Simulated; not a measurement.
PaS₂ in the fluorite structure

The computed numbers are results of PBE, scalar-relativistic (collinear spin) in a plane-wave PAW code at 420 eV, Γ-centred 10×10×10 mesh, 0.05 eV Gaussian smearing; PAW files: the program's generated set soft_2.

```xyz
3
Lattice="0.0000 3.2508 3.2508 3.2508 0.0000 3.2508 3.2508 3.2508 0.0000" Properties=species:S:1:pos:R:3 pbc="T T T"
Pa    0.0000    0.0000    0.0000
S     1.6254    1.6254    1.6254
S     4.8761    4.8761    4.8761
```

The start was a prototype's sites filled with these elements, not a measured cell.

Magnetic state: ferromagnetic, site spin moments Pa 0.82 μB.

The cell is relaxed to zero pressure at this level.

The cell has space group Fm-3m (read at 0.01 Å). In it the stress is -0.01, -0.01, -0.01, 0.00, 0.00, 0.00 GPa and the largest force component 0.000 eV/Å. Each change below starts from this cell, without further relaxation. Stress is in GPa, positive in compression, in the order xx, yy, zz, yz, xz, xy; energies are counted from the cell above and are free energies with the smearing's entropy, which match forces and stress in a metal.

**Question.** What happens when atom 1 (Pa) is moved by 0.08 Å along x?

**Answer.** The energy changes by 23.5 meV per cell, and the force on it along the shift is -0.586 eV/Å (−F/u = 7.33 eV/Å²). Stress: 0.06, 0.26, 0.26, 0.00, 0.00, 0.00.
| atom | Fx (eV/Å) | Fy | Fz |
| --- | --- | --- | --- |
| Pa1 | -0.586 | 0.000 | 0.000 |
| S2 | 0.293 | 0.000 | 0.000 |
| S3 | 0.293 | 0.000 | 0.000 |
In a harmonic crystal the energy would rise by −½F·u = ½ × 7.33 × 0.08² eV = 23.5 meV, which matches.

**Question.** What happens when atom 1 (Pa) is moved by 0.02 Å along y?

**Answer.** The energy changes by 1.5 meV per cell, and the force on it along the shift is -0.148 eV/Å (−F/u = 7.38 eV/Å²). Stress: 0.01, 0.00, 0.01, 0.00, 0.00, 0.00.
```
atom  Fx (eV/Å)      Fy     Fz
 Pa1      0.000  -0.148  0.000
  S2      0.000   0.074  0.000
  S3      0.000   0.074  0.000
```
In a harmonic crystal the energy would rise by −½F·u = ½ × 7.38 × 0.02² eV = 1.5 meV, which matches.

**Question.** A single strain component, atoms carried along, gave the stress 1.68, 0.50, 0.50, 0.00, 0.00, 0.00. Which component, and about how large?

**Answer.** An engineering strain of -1 % in xx; the energy changes by 3.6 meV per cell.

Without a U or exact exchange the f states pile up at the Fermi level, so the metal found here may be the functional's error. No spin–orbit coupling, a notable omission for heavy elements. The run wasn't fully tested for a lower electronic state. Site moments are of spin, integrated over atomic spheres.

Run times: 4 timed runs behind this (inputs of 3 atoms) needed 18 to 30 s of wall time each, on 2 threads (processor not recorded). The program was a development build.
